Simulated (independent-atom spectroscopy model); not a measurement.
# X-ray fluorescence of TiH₈N₂F₆

Material: TiH₈N₂F₆, density 2.376 g/cm³ (from a DFT-relaxed cell). Calculated with the Sherman equation for a thick sample under monochromatic light: primary fluorescence only, ideal detector. Only a fixed set of main lines is modelled (Kα, Kβ; from Sc Lℓ, Lη, Lα, Lβ1-4,6,15, Lγ1-3; from Gd Mα and Mβ, which are rough), and Siegbahn partners within 80 eV are merged at their weighted mean. Lines under 1 keV or 0.3 % are left out.

Conditions: 17.479 keV photons, incidence 45°, take-off 45° from the surface.

```
energy (keV)  assignment  relative intensity  depth (μm)
       4.509    Ti Kα1,2               100.0          33
       4.932    Ti Kβ1,3                16.5          42
```

The depth is the 1/e sampling depth of each line in this geometry.

No peak is listed for H, N, F: its lines are not excited, lie outside the range or fall under the cut.
